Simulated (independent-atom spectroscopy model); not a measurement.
**RbYW₂O₈: ion backscattering**

Material: RbYW₂O₈, density 6.65 g/cm³ (from a DFT-relaxed cell). Simulated ion backscattering from a thin film (Rutherford cross sections with L'Ecuyer screening, mean atomic weights, no energy loss or resonances); ideal resolution, and atoms about as light as the ion give no peak.

Input settings:

```yaml
task: "rbs"
elements: ["Rb", "Y", "W", "O"]
counts: [1, 1, 2, 8]
density: 6.65   # g/cm^3
ion: "He"
ion_energy: 1.0   # MeV
scattering_angle: 170   # deg
```

Conditions: 1 MeV ⁴He ions, scattering angle 170°.

```
energy (keV)  assignment  relative intensity  kinematic factor  cross section (b/sr)
         362           O                 4.2            0.3625                 0.296
         830          Rb                12.7            0.8302                  7.08
         836           Y                14.1            0.8362                  7.87
         917           W               100.0            0.9172                  27.9
```
